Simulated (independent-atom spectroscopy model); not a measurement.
**NaScCl₄: electron backscattering and penetration**

Material: NaScCl₄, density 2.272 g/cm³ (from a DFT-relaxed cell). Monte Carlo simulation with 6000 electron tracks, free-atom Dirac elastic cross sections and the Joy-Luo stopping power; no straggling, secondaries or channelling.

Input settings:

```yaml
task: "sem"
elements: ["Na", "Sc", "Cl"]
counts: [1, 1, 4]
density: 2.272   # g/cm^3
beam_energy: [2, 20, 25]   # keV
tilt: 45   # deg
```

Beam tilt 45° from the normal.

```csv
beam (keV),backscatter coefficient,mean exit energy / beam energy,depth holding 99 % of tracks (nm),median deposition depth (nm),radius holding 90 % of exits (nm)
2,0.33,0.67,84,24,54
20,0.32,0.69,3700,1100,2500
25,0.31,0.69,5500,1600,3700
```

Run: 1.5 s of CPU time on 1 thread of Intel(R) Xeon(R) Processor @ 2.60GHz (shared host), peak memory 0.87 GiB.
